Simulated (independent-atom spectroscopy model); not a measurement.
Simulated: angle-resolved photoelectron peak ratio of a uniform film on a substrate, with effective attenuation lengths from TPP-2M inelastic mean free paths (nominal band gaps) corrected for elastic scattering by the single-scattering albedo, Dirac-Hartree-Slater cross sections, magic-angle geometry in the dipole approximation. Angles are from the surface normal. Film BaTiO₃ (5.36 g/cm³) on MgO (3.58 g/cm³), photon energy 9251.7 eV, peaks Ba 2p3/2 (film) and Mg 1s (substrate).

Attenuation lengths: 5.48 nm for the film peak in the film, 10.0 nm for the substrate peak in the film and 12.8 nm in the substrate.

Problem. The model is R = R∞·[1 − exp(−d/(L_f cos θ))]/exp(−d/(L_s cos θ)), with L_f and L_s the lengths of the film and substrate peaks in the film, and R∞ = 2.200 the ratio of the two bulk signals. How thick is the film?

```
emission angle (°)  film/substrate ratio
                 0                  3.99
                10                  4.07
                20                  4.32
                30                  4.80
                40                  5.68
                45                  6.37
                50                  7.36
                55                  8.83
```

Solution. d = 8.4 nm. At normal emission 1 − exp(−d/L_f) = 0.784 and exp(−d/L_s) = 0.433, which gives R ≈ 3.99.
